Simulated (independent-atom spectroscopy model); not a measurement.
Simulated ion backscattering from a thin film (Rutherford cross sections with L'Ecuyer screening, mean atomic weights, no energy loss or resonances); ideal resolution, and atoms about as light as the ion give no peak. Conditions: 0.1 MeV ¹H ions, scattering angle 120°.

Q: Which composition gives this spectrum?

```csv
energy (keV),relative intensity
95.9,24.4
97.1,46.7
98.2,100.0
```

In this model the signal per atom, relative to the largest, is 0.244 for the peak at 95.9, 0.467 for the peak at 97.1, 1.00 for the peak at 98.2.

A. ErGeRh₂
B. ErGeRh
C. Er₂Ge₅Rh₃
D. ErGe₂Rh₂

A: B. Assignments: 95.9 Ge, 97.1 Rh, 98.2 Er. Intensity over signal per atom gives Ge 24.4/0.244 ≈ 100, Rh 46.7/0.467 ≈ 100, Er 100.0/1.00 ≈ 100, in the ratio 1 : 1 : 1.
